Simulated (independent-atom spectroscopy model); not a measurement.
# X-ray reflectivity of CdTe / Si

Calculated: specular X-ray reflectivity by Parratt recursion with Névot-Croce roughness and Henke factors; no beam divergence or background; θ is the grazing angle of incidence, not 2θ. Photon energy 6930.3 eV; layers from the top.

```csv
layer,density (g/cm³),thickness (nm),roughness of its top (nm)
CdTe,5.04,2.95,0.37
Si,2.33,substrate,0.29
```

(θ (°), log₁₀ R): (0.100, -0.04), (0.150, -0.06), (0.200, -0.09), (0.250, -0.18), (0.300, -0.85), (0.350, -1.15), (0.400, -1.36), (0.450, -1.53), (0.500, -1.67), (0.550, -1.80), (0.600, -1.92), (0.650, -2.03), (0.700, -2.13), (0.750, -2.24), (0.800, -2.34), (0.850, -2.44), (0.900, -2.54), (0.950, -2.65), (1.000, -2.75), (1.050, -2.85), (1.100, -2.96), (1.150, -3.07), (1.200, -3.19), (1.250, -3.31), (1.300, -3.43), (1.350, -3.56), (1.400, -3.70), (1.450, -3.85), (1.500, -4.00), (1.550, -4.16), (1.600, -4.33), (1.650, -4.51), (1.700, -4.68), (1.750, -4.83), (1.800, -4.94), (1.850, -5.00), (1.900, -5.00), (1.950, -4.97), (2.000, -4.92), (2.050, -4.87), (2.100, -4.83), (2.150, -4.80), (2.200, -4.78), (2.250, -4.77), (2.300, -4.77), (2.350, -4.77), (2.400, -4.79), (2.450, -4.81), (2.500, -4.83), (2.550, -4.87)

The reflectivity stays below one half from 0.3° on. Away from its ends the grid shows 1 minimum deeper than 0.02 in log₁₀ R, and log₁₀ R is -4.9 at 2.55°.
